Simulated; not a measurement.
**Relaxation: LaGa3Cu**

Input:

```yaml
crystal:
  lattice:
    - [0.0, 4.275752, 0.0]
    - [4.275752, 0.0, 0.0]
    - [2.137876, 2.137876, -5.251828]
  atoms:
    - { symbol: La, position: [0.1365, 0.1365, 0.727] }
    - { symbol: Cu, position: [0.5221, 0.5221, 0.9558] }
    - { symbol: Ga, position: [0.8858, 0.3858, 0.2284] }
    - { symbol: Ga, position: [0.3858, 0.8858, 0.2284] }
    - { symbol: Ga, position: [0.7504, 0.7504, 0.4992] }
  symmetry: { tolerance: 0.0003 }
kpoints:
  mp_grid: { grid: [7, 7, 7], shift: [0, 0, 0] }
magnetization:
  spin_polarized: false
scf:
  occupations: { method: fermi_dirac }
  lower_state_search: "off"
hamiltonian:
  pseudopotentials: { kind: paw }
  xc: pbe
basis:
  ecutwfc: 420
  fft_grid_basis: typed
relax:
  max_steps: 60
  cell: { p_target: 5.0 }
output:
  forces: true
  stress: true
  eigenvalues: true
  bader: true
  populations: true
  elf: true
  write_potential: true
  volumetric_format: npy
  dos:
    e_range: [-12, 8]
    de: 0.05
    projected: { site_lists: { Cu: [Cu], Ga: [Ga], La: [La] } }
  write_density: true
checkpoint:
  read: saved_state
```

The command:

```bash
dft run input.yaml --threads 2 --pin off --max-ram 3584MiB --backend cpu --events-out ev --progress --plain --runs-dir out
```

Origin of the cell: a known structure type with other elements, at an estimated volume, so it need not be a known compound.

The smearing width isn't typed, so it takes its default of 0.1 eV.

The saved state is a converged single point of the same cell.

Steps («new basis» is an SCF on plane waves selected anew at the same cell):

```tsv
step	ΔH (meV/atom)	max force component (eV/Å)	P (GPa)	volume (Å³)	SCF iterations	step was
1	0.0	0.759	1.60	96.01	7	accepted
2	-28.8	0.377	5.63	91.68	9	accepted
3	-34.9	0.136	5.16	92.11	8	accepted
4	-36.5	0.029	4.98	92.37	8	accepted
5	-36.5	0.004	4.93	92.43	6	accepted
6	-36.5	0.001	5.01	92.37	6	accepted
7	-36.3	0.001	5.01	92.37	9	new basis
```

Step 1, with forces in eV/Å:

```xyz
5
Lattice="0.000 4.276 0.000 4.276 0.000 0.000 2.138 2.138 -5.252" Properties=species:S:1:pos:R:3:forces:R:3 pbc="T T T" step=1
La    2.138    2.138   -3.818    0.000    0.000   -0.129
Cu    4.276    4.276   -5.020    0.000    0.000   -0.659
Ga    2.138    4.276   -1.200    0.000    0.000    0.759
Ga    4.276    2.138   -1.200    0.000    0.000    0.759
Ga    4.276    4.276   -2.622    0.000    0.000   -0.729
```

Step 2, with forces in eV/Å:

```xyz
5
Lattice="0.000 4.188 0.000 4.188 0.000 0.000 2.094 2.094 -5.227" Properties=species:S:1:pos:R:3:forces:R:3 pbc="T T T" step=2
La    2.094    2.094   -3.820    0.000    0.000    0.256
Cu    4.188    4.188   -5.035    0.000    0.000   -0.377
Ga    2.094    4.188   -1.136    0.000    0.000    0.161
Ga    4.188    2.094   -1.136    0.000    0.000    0.161
Ga    4.188    4.188   -2.667    0.000    0.000   -0.201
```

Step 3, with forces in eV/Å:

```xyz
5
Lattice="0.000 4.202 0.000 4.202 0.000 0.000 2.101 2.101 -5.218" Properties=species:S:1:pos:R:3:forces:R:3 pbc="T T T" step=3
La    2.101    2.101   -3.761    0.000    0.000    0.120
Cu    4.202    4.202   -5.075    0.000    0.000   -0.136
Ga    2.101    4.202   -1.117    0.000    0.000    0.006
Ga    4.202    2.101   -1.117    0.000    0.000    0.006
Ga    4.202    4.202   -2.699    0.000    0.000    0.005
```

Step 4, with forces in eV/Å:

```xyz
5
Lattice="0.000 4.229 0.000 4.229 0.000 0.000 2.114 2.114 -5.165" Properties=species:S:1:pos:R:3:forces:R:3 pbc="T T T" step=4
La    2.114    2.114   -3.685    0.000    0.000   -0.029
Cu    4.229    4.229   -5.059    0.000    0.000   -0.003
Ga    2.114    4.229   -1.103    0.000    0.000    0.016
Ga    4.229    2.114   -1.103    0.000    0.000    0.016
Ga    4.229    4.229   -2.681    0.000    0.000    0.000
```

Step 7, with forces in eV/Å:

```xyz
5
Lattice="0.000 4.235 0.000 4.235 0.000 0.000 2.117 2.117 -5.151" Properties=species:S:1:pos:R:3:forces:R:3 pbc="T T T" step=7
La    2.117    2.117   -3.679    0.000    0.000    0.000
Cu    4.235    4.235   -5.048    0.000    0.000    0.001
Ga    2.117    4.235   -1.097    0.000    0.000   -0.001
Ga    4.235    2.117   -1.097    0.000    0.000   -0.001
Ga    4.235    4.235   -2.671    0.000    0.000    0.001
```

```
Enthalpy lowered by     : 36.3 meV/atom
Volume change           : -3.80 %
Final pressure          : 5.01 GPa
Relaxation steps listed : 7
```

Caveats: no moments, though an odd count or open d shells may carry them; no spin-orbit coupling, though heavy elements are present; the relaxation held the start's symmetry, so the end may be a saddle point.

The run took 91 s on 2 threads of Arm Neoverse V2, on a shared host, peak memory 0.48 GiB, from a saved density.
